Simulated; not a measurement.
# How much do the gradients of K₂Nb₃S₆ depend on the method?

Cell: a computed structure from the Materials Project (it need not be an observed phase).

```
CELL_PARAMETERS angstrom
15.77504 0.00000 0.00000
0.00000 5.14074 2.96789
0.00000 -5.14074 2.96789
ATOMIC_POSITIONS crystal
K 0.50000 0.00000 0.66671
K 0.50000 0.66671 0.00000
K 0.00000 0.66684 0.33333
K 0.00000 0.33333 0.66684
Nb 0.25077 0.66854 0.33331
Nb 0.25100 0.99810 0.99810
Nb 0.25077 0.33331 0.66854
Nb 0.74923 0.66854 0.33331
Nb 0.74900 0.99810 0.99810
Nb 0.74923 0.33331 0.66854
S 0.15327 0.66701 0.66701
S 0.15325 0.00122 0.33163
S 0.15325 0.33163 0.00122
S 0.84673 0.66701 0.66701
S 0.84675 0.00122 0.33163
S 0.84675 0.33163 0.00122
S 0.34820 0.66330 0.66330
S 0.34821 0.00318 0.33350
S 0.34821 0.33350 0.00318
S 0.65180 0.66330 0.66330
S 0.65179 0.00318 0.33350
S 0.65179 0.33350 0.00318
```

Atoms are numbered from 1 in the order listed; like atoms form one site, named after its first atom.

First run. Computed with an electronic-structure code: DFT, PBE, plane waves and PAW, scalar-relativistic, 420 eV cutoff, Γ-centred 2×7×7 k-points, Fermi–Dirac smearing 0.05 eV.

| site | atom | V_zz (10²¹ V/m²) | η |
| --- | --- | --- | --- |
| K1 | 1 | -3.28 | 0.00 |
| K3 | 3 | -3.63 | 0.01 |
| Nb5 | 5 | -3.73 | 0.05 |
| Nb6 | 6 | -3.66 | 0.05 |
| S11 | 11 | -2.70 | 0.17 |
| S12 | 12 | -2.69 | 0.09 |
| S17 | 17 | -2.80 | 0.01 |
| S18 | 18 | -2.80 | 0.01 |

Second run. The same atoms and settings, except that the functional is r2SCAN and the cutoff is 500 eV.

**Question.** Given the first result, estimate the second.

**Answer.** 

```csv
site,atom,V_zz,η,change of V_zz
K1,1,-3.45,0.00,-0.17
K3,3,-3.82,0.01,-0.19
Nb5,5,-3.46,0.09,+0.27
Nb6,6,-3.37,0.10,+0.29
S11,11,-2.66,0.14,+0.04
S12,12,-2.65,0.07,+0.04
S17,17,-2.77,0.04,+0.03
S18,18,-2.77,0.03,+0.03
```

The largest change of V_zz is on Nb6, from -3.66 to -3.37. In per cent, |V_zz| changes by +5 on K, -8 to -7 on Nb, -2 to -1 on S (all sites that start above 2).

With no gap above 0.1 eV, as in a metal, the gradients can converge slowly in k. Without spin–orbit coupling (the program notes it for Nb) the gradients can shift by some per cent, and by up to a factor of two, as the program warns.

Of two timed runs behind this (inputs of 22 atoms), the shorter took 5 min of wall time and the longer 9.1 min, on 2 threads of Arm Neoverse N1. Launch command: `dft run input.yaml --threads 2 --pin off --max-ram 5120MiB --backend cpu --events-out ev --progress --plain --runs-dir out`. The hosts were shared, so the times are rough. The program was a development build.
